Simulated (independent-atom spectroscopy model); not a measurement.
**Angle-resolved photoemission from 6.5 nm Al₂O₃ on Si**

Calculated: angle-resolved photoelectron peak ratio of a uniform film on a substrate, with effective attenuation lengths from TPP-2M inelastic mean free paths (nominal band gaps) corrected for elastic scattering by the single-scattering albedo, Dirac-Hartree-Slater cross sections, magic-angle geometry in the dipole approximation. Angles are from the surface normal. Film Al₂O₃ (3.63 g/cm³) on Si (2.33 g/cm³), photon energy 1486.7 eV, peaks O 1s (film) and Si 2s (substrate).

Attenuation lengths: 2.12 nm for the film peak in the film, 2.84 nm for the substrate peak in the film and 2.75 nm in the substrate.

The ratio is R = R∞·[1 − exp(−d/(L_f cos θ))]/exp(−d/(L_s cos θ)), with L_f and L_s the first two lengths and R∞ = 3.034 the ratio of the bulk signals, which holds the third.

| emission angle (°) | film/substrate ratio |
| --- | --- |
| 0 | 28.4 |
| 10 | 29.5 |
| 20 | 33.2 |
| 30 | 41.2 |
| 40 | 58.8 |
| 45 | 75.8 |
| 50 | 105 |
| 55 | 162 |
